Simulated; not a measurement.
# Cu2O3: relaxation step by step

The cell of Cu2O3 is invented: random cell by space group and Wyckoff sites (P4/mmm, No. 123). Its size is a rough estimate.

```cif
data_structure
_symmetry_space_group_name_H-M 'P 1'
_symmetry_Int_Tables_number 1
_cell_length_a 3.9079
_cell_length_b 3.9079
_cell_length_c 3.6698
_cell_angle_alpha 90.000
_cell_angle_beta 90.000
_cell_angle_gamma 90.000
_cell_volume 56.05
loop_
_atom_site_label
_atom_site_type_symbol
_atom_site_fract_x
_atom_site_fract_y
_atom_site_fract_z
_atom_site_occupancy
Cu1 Cu 0.50000 0.00000 0.50000 1
Cu2 Cu 0.00000 0.50000 0.50000 1
O1 O 0.50000 0.50000 0.00000 1
O2 O 0.00000 0.00000 0.33250 1
O3 O 0.00000 0.00000 0.66750 1
```

Computed with DFT PBE, scalar-relativistic, plane waves, PAW. Cutoff 420 eV, Gaussian smearing, Γ-centred meshes. Cell and atoms relax first on a coarse mesh and then on a finer one. In between, the cell is made exact in the group found at 0.06 Å. In metals the finer mesh still leaves noise of several meV/atom or more. The steps can't lower the symmetry of their start. Collinear spin, starting moments Cu 1.0 (×2) μB.

Steps on the 4×4×6 mesh (5 atoms, 8 steps). The free energy counts from the last step; the plane-wave basis is renewed at times, which shifts energy and pressure.

```csv
step,ΔF (meV/atom),V (Å³/atom),P (GPa),largest force component (eV/Å)
1,229.3,11.21,14.05,10.756
2,63.2,10.77,8.79,4.802
3,15.4,10.94,3.36,1.999
4,1.7,11.06,-1.58,0.485
5,-0.6,10.97,0.18,0.021
6,0.1,10.97,0.04,0.023
7,0.1,10.97,0.04,0.006
8,0.0,10.97,0.04,0.007
```

The relaxed structure, after a last relaxation on the converged mesh:

```cif
data_structure
_symmetry_space_group_name_H-M 'P4/mmm'
_symmetry_Int_Tables_number 123
_cell_length_a 3.9342
_cell_length_b 3.9342
_cell_length_c 3.5466
_cell_angle_alpha 90.000
_cell_angle_beta 90.000
_cell_angle_gamma 90.000
_cell_volume 54.89
loop_
_atom_site_label
_atom_site_type_symbol
_atom_site_symmetry_multiplicity
_atom_site_Wyckoff_symbol
_atom_site_fract_x
_atom_site_fract_y
_atom_site_fract_z
_atom_site_occupancy
Cu1 Cu 2 e 0.50000 0.00000 0.50000 1
O1 O 1 c 0.50000 0.50000 0.00000 1
O2 O 2 g 0.00000 0.00000 0.29152 1
```

The symmetry stays P4/mmm (No. 123). The volume per atom shrinks by 2.1 %, from 11.2 to 11.0 Å³. The shortest distance goes from 1.23 Å (O–O) to 1.48 Å (O–O). The energy falls by about 0.23 eV/atom (the start's value is from the coarse mesh). Around Cu lie 4 O at 2.10 Å and 4 O at 2.65 Å; O on a site of symmetry 4/mmm has 8 Cu at 2.65 Å and 8 O at 2.97 Å; O on a site of symmetry 4mm has 1 O at 1.48 Å, 1 O at 2.07 Å, 4 Cu at 2.10 Å and 4 O at 2.97 Å.

```json
{
  "Volume per atom": "11.0 Å³",
  "Density": "5.3 g/cm³",
  "Energy over the elements": "+0.56 eV/atom",
  "Gap on the 10×10×10 mesh of the 5-atom cell": "0 eV (a metal)",
  "Net moment per atom": "0.33 μB",
  "Moment by site": "Cu 0.3 (×2); O 0.6, 0.2 (×2) μB"
}
```

The zero of energy is the elements' standard structures at the same level (O₂ as a molecule); no fitted shifts are applied.

The last run used collinear spin and Gaussian smearing of 0.10 eV. No dispersion correction is applied, so the spacing and binding between layers, chains or molecules are poorly described. In such compounds of Cu a zero gap at this level may well be an artefact, since no Hubbard U is applied. Another magnetic order may lie lower. Symmetry constrained the relaxation, so the result can be a saddle point. In all, the 3 runs took 7.3 min on 1 thread of AMD EPYC 7R43 64-Core Processor (Zen 3) (shared host). Another cell of Cu2O3 relaxed alike but without spin, in P6/mmm, lies 0.62 eV/atom lower, so this cell isn't the stable form at this level. Site moments count only spheres around the atoms; the net moment includes the space between them.
